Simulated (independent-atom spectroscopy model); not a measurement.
**X-ray reflectivity of TiN / Si**

Model calculation of the specular X-ray reflectivity by Parratt recursion with Névot-Croce roughness and Henke factors; no beam divergence or background; θ is the grazing angle of incidence, not 2θ. Photon energy 8047.8 eV; layers from the top.

```
layer  density (g/cm³)  thickness (nm)  roughness of its top (nm)
  TiN             4.49            16.2                        0.9
   Si             2.33       substrate                        0.9
```

(θ (°), log₁₀ R): (0.100, -0.02), (0.150, -0.03), (0.200, -0.05), (0.250, -0.12), (0.300, -0.31), (0.350, -0.85), (0.400, -1.93), (0.450, -1.76), (0.500, -1.75), (0.550, -2.11), (0.600, -2.83), (0.650, -3.00), (0.700, -2.73), (0.750, -2.78), (0.800, -3.13), (0.850, -3.79), (0.900, -3.90), (0.950, -3.61), (1.000, -3.63), (1.050, -3.92), (1.100, -4.51), (1.150, -4.83), (1.200, -4.49), (1.250, -4.44), (1.300, -4.66), (1.350, -5.16), (1.400, -5.73), (1.450, -5.43), (1.500, -5.29), (1.550, -5.43), (1.600, -5.84), (1.650, -6.51), (1.700, -6.45), (1.750, -6.21), (1.800, -6.27), (1.850, -6.59), (1.900, -7.20), (1.950, -7.55), (2.000, -7.24), (2.050, -7.20), (2.100, -7.42), (2.150, -7.93), (2.200, -8.58), (2.250, -8.38), (2.300, -8.23), (2.350, -8.37), (2.400, -8.77)

The reflectivity stays below one half from 0.3° on. Away from its ends the grid shows 8 minima deeper than 0.02 in log₁₀ R, and log₁₀ R is -8.8 at 2.4°.
